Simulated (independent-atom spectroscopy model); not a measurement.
# LiCu₂P₂: X-ray fluorescence

Material: LiCu₂P₂, density 4.511 g/cm³ (from a cell in the Crystallography Open Database). Simulated primary fluorescence of a thick homogeneous sample (Sherman equation, xraylib cascade cross sections); no secondary enhancement or detector response. Only a fixed set of main lines is modelled (Kα, Kβ; from Sc Lℓ, Lη, Lα, Lβ1-4,6,15, Lγ1-3; from Gd Mα and Mβ, which are rough), and Siegbahn partners within 80 eV are merged at their weighted mean. Lines under 1 keV or 0.3 % are left out.

Conditions: 20.216 keV photons, incidence 30°, take-off 60° from the surface.

```csv
energy (keV),assignment,relative intensity,depth (μm)
8.041,"Cu Kα1,2",100.0,20
8.905,"Cu Kβ1,3",15.7,23
```

The depth is the 1/e sampling depth of each line in this geometry.

No peak is listed for Li, P: its lines are not excited, lie outside the range or fall under the cut.
